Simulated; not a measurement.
CsCaF3 (cubic perovskite, space group No. 221) under volume change, r²SCAN (plane waves, PAW), scaled uniformly.

| V (Å³/atom) | E − E(relaxed) (meV/atom) | P (GPa) | gap on the k-mesh (eV) |
|---|---|---|---|
| 16.776 | 30.5 | 6.47 | 8.69 |
| 17.329 | 12.7 | 3.92 | 8.47 |
| 17.882 | 3.0 | 1.79 | 8.26 |
| 18.435 | 0.0 | -0.01 | 8.05 |
| 18.988 | 2.7 | -1.52 | 7.84 |
| 19.542 | 10.2 | -2.79 | 7.65 |
| 20.095 | 21.7 | -3.86 | 7.47 |

Question: What does a third-order Birch–Murnaghan fit give for V₀, B₀ and B′?

Answer: V₀ = 18.43 Å³/atom, B₀ = 54.9 GPa, B′ = 4.8.

Question: How does the gap respond to pressure near equilibrium?

Answer: dE_g/d ln V ≈ -6.8 eV, so dE_g/dP = −(dE_g/d ln V)/B₀ ≈ 120 meV/GPa (for the gap sampled on this mesh).

Space group Pm-3m (cubic perovskite). The workflow started from a Materials Project entry (that database holds measured and hypothetical structures alike); the Crystallography Open Database copy checked does not list it. Its standing as an ambient phase is unchecked. Symmetry was held in the r²SCAN relaxation; its stability against distortions is not shown here. Spin–orbit coupling is left out wherever it is not named.

Potentials: the later of the program's two PAW sets.
